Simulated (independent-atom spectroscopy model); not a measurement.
## Angle-resolved photoemission from 18 nm ZrN on SrTiO₃

Model calculation of the angle-resolved photoelectron peak ratio of a uniform film on a substrate, with effective attenuation lengths from TPP-2M inelastic mean free paths (nominal band gaps) corrected for elastic scattering by the single-scattering albedo, Dirac-Hartree-Slater cross sections, magic-angle geometry in the dipole approximation. Angles are from the surface normal. Film ZrN (6.8 g/cm³) on SrTiO₃ (5.12 g/cm³), photon energy 9251.7 eV, peaks Zr 2s (film) and Ti 1s (substrate).

Attenuation lengths: 7.84 nm for the film peak in the film, 5.26 nm for the substrate peak in the film and 5.83 nm in the substrate.

The ratio is R = R∞·[1 − exp(−d/(L_f cos θ))]/exp(−d/(L_s cos θ)), with L_f and L_s the first two lengths and R∞ = 1.441 the ratio of the bulk signals, which holds the third.

```csv
emission angle (°),film/substrate ratio
0,39.7
10,42.0
20,50.2
30,69.7
40,119
45,175
50,287
```
